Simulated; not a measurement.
# Which arrangement of a defect in monoclinic HfO2 is lowest?

Calculated with an electronic-structure code (density functional theory, PAW, plane waves); no spin–orbit coupling unless a column names it. Supercell Hf32O64, charge 0, a = 10.192 Å, b = 10.353 Å, c = 10.541 Å, α = 90.00°, β = 99.61°, γ = 90.00°, the single k point (¼, ¼, ¼) without its symmetry partners. All starts hold the same atoms, so total energies compare directly. Each was relaxed with PBEsol in a fixed cell; other functionals are single points on PBEsol atoms.

Starts (places in fractions of the cell):
- start 1: Hf started on an O site and O started on a Hf site, 2.04 Å apart on the ideal sites at (0.464, 0.419, 0.580; 0.361, 0.271, 0.646)
- start 2: Hf started on an O site and O started on a Hf site, 2.05 Å apart on the ideal sites at (0.464, 0.419, 0.580; 0.639, 0.521, 0.604)
- start 3: Hf started on an O site and O started on a Hf site, 7.54 Å apart on the ideal sites at (0.464, 0.419, 0.580; 0.861, 0.771, 0.146)

Problem. Which start is likely to end lowest, and by about how much?

Solution. PBEsol: start 2, by 0.08 eV over the next; HSE06: start 2, by 0.09 eV over the next.

```
  start  PBEsol energy above the lowest (eV)  HSE06 energy above the lowest (eV)  moment (μB; PBEsol, HSE06)    nearest atoms at the end (Å)
start 1                                 0.08                                0.09                 0 (no spin)  O 1.99, O 2.03, O 2.08, O 2.09
start 2                                 0.00                                0.00                 0 (no spin)  O 1.99, O 2.04, O 2.08, O 2.09
start 3                                11.12                               12.49                 0 (no spin)  O 2.06, O 2.06, O 2.12, O 2.13
```

The functionals agree on the lowest. By HSE06 the Boltzmann weight of the second against the lowest is about 0.3 at 1000 K, before site counts and vibrations. These cells hold the atoms of the perfect crystal, which lies lower still; ends that have partly healed gain by that. In start 1, start 2, start 3 an atom moved over 1.2 Å, so the end is another structure than the start's name says.

Nearest atoms count from the first placed atom, else from the first vacant site. Each end is a point of small forces, not tested as a minimum, and a lower structure may exist that no start reached.

Time and hardware: 6 timed runs behind this (inputs of 96 atoms) took 45 s to 2.3 min of wall time each (median 92 s), on one NVIDIA H100 GPU, with 4 to 5 threads of AMD EPYC 7R13. For example: PBEsol relaxation, 45 s on one NVIDIA H100 GPU, with 4 threads; HSE06 single point (3 runs), 92 s to 1.7 min each on one NVIDIA H100 GPU, with 4 to 5 threads. Launch command of the longest: `dft run in.yaml --threads 4 --pin off --max-ram 42750MiB --runs-dir r --events-out ev --progress --plain --backend cuda --devices 0, --max-vram 37GiB`. The times give a sense of scale, and aren't a controlled comparison. The hosts were shared, and the program was a development build.
